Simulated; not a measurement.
**BaTiO3 with Al replacing Ba: a ladder of calculations**

Cell of run 1: a supercell of BaTiO3 (cubic perovskite type, Pm-3m) built from a refined structure from the COD, with all atoms left at the host's positions.

Space group Im-3m (No. 229); a = 8.0120 Å.

| site | Wyckoff | site symmetry | x | y | z |
| --- | --- | --- | --- | --- | --- |
| Al | 2a | m-3m | 0.5000 | 0.5000 | 0.5000 |
| Ba | 6b | 4/mm.m | 0.5000 | 0.5000 | 0.0000 |
| Ti | 8c | .-3m | 0.2500 | 0.2500 | 0.2500 |
| O | 24h | m.m2 | 0.5000 | 0.2500 | 0.2500 |

One atom of each set is listed; the run and its k-mesh use a cell of 20 atoms with edges of 6.94, 6.94, 6.94 Å.

Relaxed positions (PBE, cell held):

Al (0.5000, 0.5000, 0.5000)
Ba (0.5000, 0.5000, 0.0000)
Ti (0.2500, 0.2500, 0.2500)
O (0.5000, 0.2557, 0.2557)

All runs are DFT with the program (plane waves and PAW, scalar-relativistic unless spin–orbit coupling is named, Γ-centred meshes, Fermi–Dirac smearing where given) in this cell, at cell charge +1.

Run 1: PBE, atoms at the host's positions; 420 eV, 3×3×3 k-points, smearing 0.01 eV.
Run 2: PBE, atoms relaxed; 420 eV, 3×3×3 k-points, smearing 0.01 eV.
Run 3: r2SCAN, at the relaxed atoms; 500 eV, 3×3×3 k-points, smearing 0.01 eV.

```tsv
run	Ba V_zz (η)	Ti V_zz (η)	O V_zz (η)
1	-2.97 (0.00)	0.47 (0.00)	-3.18 (0.30)
2	?	?	?
3	-6.69 (0.00)	-0.89 (0.00)	-3.26 (0.05)
```

V_zz in 10²¹ V/m²; 3 of the 4 sets of like atoms are followed.

(1) Estimate the row of run 2.

## Answers

(1) Ba: -6.66 (0.00); Ti: -0.83 (0.00); O: -2.98 (0.20). It lies nearest to run 3, from whose tensors on these sites it differs by 0.35 at most (largest principal value of the difference, on O). Taken one at a time, the positions of the atoms (as given or relaxed) move the tensors on these sites by up to 3.69 (largest principal value of the change, on Ba), the functional (r2SCAN with its higher cutoff) by 0.35 (O). The defect's own atom has next to no gradient in any run.

The defect repeats with the cell of 20 atoms, so it feels its images: sites between two images don't show the values beside a lone defect, and zeros or small values of η there can come from the images' arrangement. O carries a gradient in the pure host already, so the values there aren't the defect's effect alone. This high-symmetry form of BaTiO3 is unstable when cold, to polar off-centring of Ti. The symmetry of the cell holds that distortion back, wholly or in part, and it would change the field gradients, the more the larger the distortion. A uniform background compensates the cell's charge. Without spin–orbit coupling (the program notes it for Ba) the gradients can shift by some per cent, and by up to a factor of two, as the program warns. The relaxation keeps the site symmetry m-3m of the start, so the impurity can't leave its site; a start off the site could end lower. In runs 2, 3 the gap is small for the k-mesh or the smearing, and small gradients can still move by 0.1 × 10²¹ V/m² or more. In run 1 the atoms aren't at the calculated equilibrium (largest force 0.58 eV/Å). In run 1 the defect cell has no gap above 0.1 eV, so the values hang on the smearing and the k-mesh. Run 1: The run isn't spin-polarised, and a state with spin may lie lower.

Time and hardware: 3 timed runs behind this (inputs of 20 atoms) took 15 to 39 s of wall time each, on one thread of Arm Neoverse V1. Launch command: `dft run input.yaml --threads 1 --pin off --max-ram 3072MiB --backend cpu --events-out ev --progress --plain --runs-dir out`. The machines were shared with other jobs. The program was a development build.
